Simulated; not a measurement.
Crystals of one structure type (rock salt) and one family of elements, relaxed and computed with plane-wave PAW PBEsol.

```tsv
crystal	gap (eV)	ε∞
BaTe	1.46	6.25
BaO	1.84	4.28
CaSe	1.88	5.84
BaS	2.04	4.99
CaS	2.16	5.21
SrO	3.20	3.87
CaO	3.54	?
```

Question: Fit a straight line to ln ε∞ against ln E_g and predict the withheld value.

Answer: Least squares on the 6 shown rows: ln ε∞ = -0.55 × ln E_g + (2.001), with a scatter of 10 %. For CaO this gives 3.69. The run itself gave 3.86, within the scatter.

All cells were relaxed under the symmetry of their starts (and spin orders); stability against distortions was not tested throughout. Scalar-relativistic: spin–orbit coupling is off unless named, which matters more the heavier the elements.

Potentials: the later of the program's two PAW sets.
